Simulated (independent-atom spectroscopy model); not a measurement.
**X-ray fluorescence of Ca₂CuO₃**

Material: Ca₂CuO₃, density 4.224 g/cm³ (from a cell in the Crystallography Open Database). Calculated with the Sherman equation for a thick sample under monochromatic light: primary fluorescence only, ideal detector. Only a fixed set of main lines is modelled (Kα, Kβ; from Sc Lℓ, Lη, Lα, Lβ1-4,6,15, Lγ1-3; from Gd Mα and Mβ, which are rough), and Siegbahn partners within 80 eV are merged at their weighted mean. Lines under 1 keV or 0.3 % are left out.

Input settings:

```yaml
task: "xrf"
elements: ["Ca", "Cu", "O"]
counts: [2, 1, 3]
density: 4.224   # g/cm^3
photon_energy: 40.0   # keV
incidence_angle: 60   # deg
take_off_angle: 40   # deg
```

Conditions: 40 keV photons, incidence 60°, take-off 40° from the surface.

```csv
energy (keV),assignment,relative intensity,depth (μm)
3.690,"Ca Kα1,2",6.5,6.4
4.013,"Ca Kβ1,3",1.0,8.0
8.041,"Cu Kα1,2",100.0,16
8.905,"Cu Kβ1,3",17.6,22
```

The depth is the 1/e sampling depth of each line in this geometry.

Problem. How do the shares of the listed intensity compare with the atomic fractions?

Solution. Cu: 94.0 % of the intensity, 16.7 % of the atoms; Ca: 6.0 % of the intensity, 33.3 % of the atoms. Excitation, fluorescence yield and absorption in the matrix differ from line to line. No peak is listed for O (not excited, outside the range or under the cut).
